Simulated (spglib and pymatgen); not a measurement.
Space group P-3m1 (No. 164); a = 3.549 Å, b = 3.549 Å, c = 5.597 Å, α = 90.00°, β = 90.00°, γ = 120.00°

| atom | site | symmetry | x | y | z |
|---|---|---|---|---|---|
| Pt | 1a | -3m. | 0.0000 | 0.0000 | 0.0000 |
| S | 2d | 3m. | 0.3333 | 0.6667 | 0.2203 |

### Question
Compute the powder pattern for Cu Kα radiation (λ = 1.54184 Å).

### Answer
Simulated powder pattern, Cu Kα, λ = 1.54184 Å (kinematic, ideal powder, no thermal factors, no anomalous dispersion; the 30 strongest lines at most, above 1 %, up to 2θ = 90°):

```tsv
2θ (°)	I/Imax (%)	hkl
15.83	100	(0001)
29.05	43	(1 0 -1 0)
31.98	7.6	(0002)
33.26	92	(0 1 -1 1)+(1 0 -1 1)
43.75	57	(0 1 -1 2)+(1 0 -1 2)
48.81	3.6	(0003)
51.50	23	(1 1 -2 0)
54.23	26	(1 1 -2 1)
57.81	23	(1 0 -1 3)+(0 1 -1 3)
60.22	6.0	(2 0 -2 0)
61.92	7.9	(1 1 -2 2)
62.70	15	(2 0 -2 1)+(0 2 -2 1)
66.86	3.1	(0004)
69.83	14	(2 0 -2 2)+(0 2 -2 2)
73.68	6.7	(1 1 -2 3)
74.51	7.5	(1 0 -1 4)+(0 1 -1 4)
81.08	9.0	(0 2 -2 3)+(2 0 -2 3)
83.16	5.1	(2 1 -3 0)
85.35	13	(1 2 -3 1)+(2 1 -3 1)
87.05	1.7	(0005)
89.12	9.2	(1 1 -2 4)
```

The structure is the DFT-relaxed one (GGA, GGA+U or r2SCAN) of Materials Project entry mp-762. Analysis: spglib and pymatgen, 0.01 Å.
